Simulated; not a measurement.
## Notes on HfFeAs

```
Fe As Hf
1.0
     6.59186    0.00000    0.00000
    -3.29593    5.70872    0.00000
     0.00000    0.00000    3.73009
Fe As Hf
3 3 3
Cartesian
  1.6855 0.0000 0.0000
  2.4532 4.2490 0.0000
  -0.8428 1.4597 0.0000
  -0.0003 3.8060 0.0000
  3.2963 1.9027 0.0000
  0.0000 0.0000 1.8650
  3.8892 0.0000 1.8650
  1.3513 2.3406 1.8650
  -1.9446 3.3681 1.8650
```

Level: PBE, no spin polarisation; 420 eV; 6×6×9 Γ-centred mesh; gaussian occupations (width 0.1507 eV); the program, fixed geometry.

**Question.** Describe some of the short contacts.

**Answer.** Fe–As at 2.49 Å: least valence density 0.39 e/Å³ and ELF 0.30 there. As–Hf at 2.70 Å: least valence density 0.32 e/Å³ and ELF 0.20 there. Fe–Hf at 2.89 Å: least valence density 0.26 e/Å³ and ELF 0.33 there. These are pseudo-fields; inside the PAW spheres they differ from the all-electron ones.

**Question.** What happens at the Fermi level?

**Answer.** It is a metal, with about 10 states/eV a cell as the mean within 0.25 eV of the Fermi level, mostly Fe d (71 %) and Hf d (20 %).

**Question.** What does the stress say?

**Answer.** The pressure is -5.6 GPa (compression positive), so with the atoms held at these fractions the cell would first shrink; the forces are large, so a full relaxation may end otherwise. The principal stresses -6.7, -6.7, -3.4 GPa differ, so its shape would change too.

**Question.** Where is the largest force?

**Answer.** The largest is on Fe1 (and as large on other atoms): 0.93 eV/Å, components (-0.93, 0.00, 0.00). It makes 130° with the line to a nearest neighbour, As4 at 2.49 Å.

Origin: a known structure type with other elements, at an estimated volume, so it need not be a known compound. Caveats: no spin polarisation, so a magnetic state may lie lower; wide smearing.

Cost: the run behind this (9 atoms in its input) took 2.5 min on one thread (processor not recorded). The program was a development build.
